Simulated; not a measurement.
# SrMg₃: what changed settings do

The reference input for the program (plane-wave DFT with PAW):

```yaml
crystal:
  lattice:
    - [3.5686817661, 0.0, 0.0]
    - [-1.7843408831, 3.0905690675, 0.0]
    - [0.0, 0.0, 10.942393]
  atoms:
    - { symbol: Sr, position: [0.66666667, 0.33333333, 0.5] }
    - { symbol: Mg, position: [0.66666667, 0.33333333, 0.0] }
    - { symbol: Mg, position: [0.0, 0.0, 0.22818] }
    - { symbol: Mg, position: [0.0, 0.0, 0.77182] }
basis:
  ecutwfc: 420
kpoints:
  mp_grid: { grid: [6, 6, 2] }
hamiltonian:
  xc: pbe
scf:
  occupations: { method: gaussian, width: 0.1 }
output:
  forces: true
  stress: true
  eigenvalues: true
```

Command:

```bash
dft run input.yaml --threads 1 --pin off --max-ram 1331MiB --backend cpu --events-out ev --progress --plain --runs-dir out
```

The run converges in 9 SCF iterations on 14 irreducible k-points: pressure 0.36 GPa, largest force 0.186 eV/Å, no gap.

These settings were drawn at random to show what each does; none of the numbers is a converged property of the crystal. Each trial's input is given as a difference from the reference's; energies are extrapolated to zero smearing where there is one, and pressure is positive in compression.

Trial 1:

```diff
 basis:
+  ecutrho_ratio: 6
```

The run converges in 9 SCF iterations on 14 irreducible k-points: the reference's energy to 0.01 meV per atom, pressure 0.36 GPa, largest force 0.186 eV/Å, no gap.

Trial 2:

```diff
 basis:
-  ecutwfc: 420
+  ecutwfc: 310
 scf:
-  occupations: { method: gaussian, width: 0.1 }
+  occupations: { method: tetrahedron_uncorrected }
```

The run converges in 8 SCF iterations on 14 irreducible k-points: energy 41.7 meV per atom above the reference, pressure 0.26 GPa, largest force 0.179 eV/Å, no gap. It warns that the printed bands weren't solved further after the SCF; that the cutoff lies under the recommended one, 420 eV for these potentials.

Trial 3:

```diff
 basis:
-  ecutwfc: 420
+  ecutwfc: "11 Ha"
 scf:
-  occupations: { method: gaussian, width: 0.1 }
+  occupations: { method: methfessel_paxton, width: 0.0061 }
+  max_iter: 80
+  convergence: { dr2_threshold: "1e-7 eV" }
```

The run converges in 7 SCF iterations on 14 irreducible k-points: energy 15.8 meV per atom above the reference, pressure 0.44 GPa, largest force 0.204 eV/Å, no gap. It warns that the cutoff lies under the recommended one, 420 eV for these potentials; that the SCF threshold is loose for the stress.

Trial 4:

```diff
 scf:
-  occupations: { method: gaussian, width: 0.1 }
+  occupations: { method: fermi_dirac, width: 0.044 }
```

The run converges in 9 SCF iterations on 14 irreducible k-points: energy 0.04 meV per atom above the reference, pressure 0.35 GPa, largest force 0.184 eV/Å, no gap.

Timing: 5 timed runs behind this (PBE single point; inputs of 4 atoms) took 4.8 to 10 s of wall time each (median 8.4 s), on one thread (processor not recorded). The program was a development build.
